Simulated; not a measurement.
An input:

Input:
```yaml
crystal:
  lattice:
    - [2.5883749558, 4.4817572544, 0.0]
    - [-2.5883749558, 4.4817572544, 0.0]
    - [-1.6595598033, 0.0, 4.9095210797]
  atoms:
    - { symbol: Te, position: [0.8335026932, 0.8335026932, 0.0] }
    - { symbol: Te, position: [0.1664973068, 0.1664973068, 0.0] }
    - { symbol: O, position: [0.4296293255, 0.9494079094, 0.780109871] }
    - { symbol: O, position: [0.5703706745, 0.0505920906, 0.219890129] }
    - { symbol: O, position: [0.9494079094, 0.4296293255, 0.219890129] }
    - { symbol: O, position: [0.0505920906, 0.5703706745, 0.780109871] }
    - { symbol: O, position: [0.1908459875, 0.8091540125, 0.2208530233] }
    - { symbol: O, position: [0.8091540125, 0.1908459875, 0.7791469767] }
kpoints:
  mp_grid: { grid: [7, 7, 6] }
hamiltonian:
  xc: r2scan
  pseudopotentials: { kind: paw }
scf:
  occupations: { method: gaussian, width: 0.01 }
relax:
  f_tol: 0.01
  max_steps: 60
  cell: { stress_tol: 0.015 }
output: { eigenvalues: true }
```

Question: How many symmetry operations and irreducible k-points will the run report?

Answer: 4 operations, 88 of 294 k-points.

Question: With a cutoff of 500 eV, how many plane waves at Γ?

Answer: 2923.

It took around 4 core-minutes (rough) on shared server cores.

Space group C2/m. The first step of the workflow began from a Materials Project structure, measured or hypothetical; the Crystallography Open Database copy checked does not list it. COD files the formula under space group No. 167. Whether it is the stable phase at ambient conditions was not checked. The cell was relaxed with r²SCAN under the symmetry of its start; whether a distortion lowers the energy is not shown. A crystal of weakly bound layers computed without a dispersion correction: the cell and the soft elastic constants depend strongly on that. Scalar-relativistic: spin–orbit coupling is off unless named, which matters more the heavier the elements.

Potentials: the later of the program's two PAW sets.

The program is a plane-wave DFT code.
